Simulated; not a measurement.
AlRu (rock salt), relaxed and computed with several functionals (plane waves, PAW).

```csv
functional,a (Å),ΔH_f (eV/atom),B₀ by P(V) fit (GPa)
PBEsol,4.930,0.22,156
PBE,4.982,0.15,144
r²SCAN,4.938,0.16,155
```

Typed or built starts, not in the databases checked: AlRu, rock salt. Unstable at this level: AlRu, rock salt with PBEsol; AlRu, rock salt with r²SCAN. All cells were relaxed under the symmetry of their starts (and spin orders); stability against distortions was not tested throughout. Rows with no word on spin ran without spin polarisation. Spin–orbit coupling is left out wherever it is not named.

Potentials: the later of the program's two PAW sets.

The program is a plane-wave DFT code.

Formation energies count from the lowest solids of the elements computed at the same level, not from gases.
